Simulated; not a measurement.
Simulated powder pattern, Co Kα, λ = 1.79026 Å (kinematic, ideal powder, no thermal factors, no anomalous dispersion; the 30 strongest lines at most, above 1 %, up to 2θ = 90°):

```json
[
 {"2θ (°)": "26.48", "d (Å)": "3.908", "I/Imax (%)": "1.3"},
 {"2θ (°)": "37.80", "d (Å)": "2.764", "I/Imax (%)": "86"},
 {"2θ (°)": "46.74", "d (Å)": "2.257", "I/Imax (%)": "76"},
 {"2θ (°)": "54.52", "d (Å)": "1.954", "I/Imax (%)": "100"},
 {"2θ (°)": "68.25", "d (Å)": "1.596", "I/Imax (%)": "30"},
 {"2θ (°)": "80.75", "d (Å)": "1.382", "I/Imax (%)": "54"}
]
```

The pattern belongs to a structure relaxed with DFT-LDA with PAW potentials.

Which of these materials gives this?
A) Si2Ni, fluorite or antifluorite type
B) CaB6, Pm-3m (Ca on 1b, B on 6e)
C) KMgF3, cubic perovskite

C, KMgF3, cubic perovskite

Give the lattice parameters.

a = 3.908 Å.

The cell was relaxed with LDA under the symmetry of its start; phonons on a q-mesh show no instability.

Potentials: the later of the program's two PAW sets.
